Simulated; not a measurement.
GdMg (CsCl type, Pm-3m), r²SCAN in a plane-wave PAW code, all energies at zero smearing, with the estimated change up to a 700 eV cutoff added, with one set of potentials and settings (totals compare only within such a set). Cell of 2 atoms (1 Mg, 1 Gd): -11272.825 eV.

```csv
element,reference phase,E (eV/atom)
Mg,"P6_3/mmc, 2 atoms in the cell",-1926.4086
Gd,"P6_3/mmc, 2 atoms in the cell, spin-polarised",-9346.2400
```

Formation energy per atom, worked out: (-11272.825 − 1×(-1926.4086) − 1×(-9346.2400))/2 = -0.088 eV/atom (-9 kJ per mol of atoms), at 0 K, without zero-point energy or fitted corrections.

The workflow started from an entry of the Crystallography Open Database (COD). Its standing as an ambient phase is unchecked. Symmetry was held in the r²SCAN relaxation; its stability against distortions is not shown here. The final state is ferromagnetic, chosen from 3 collinear starts compared on coarse meshes (ties went to the first, and starts can fall back to one state), not a proven ground state. The 4f shell is in the valence, and the state reached may lie above the lowest one. Other orbital occupations within this spin state were not tried. No Hubbard U is applied. The references are the lowest solids computed at this level, not always the standard phases. Spin–orbit coupling is left out wherever it is not named.

Potentials: the later of the program's two PAW sets.
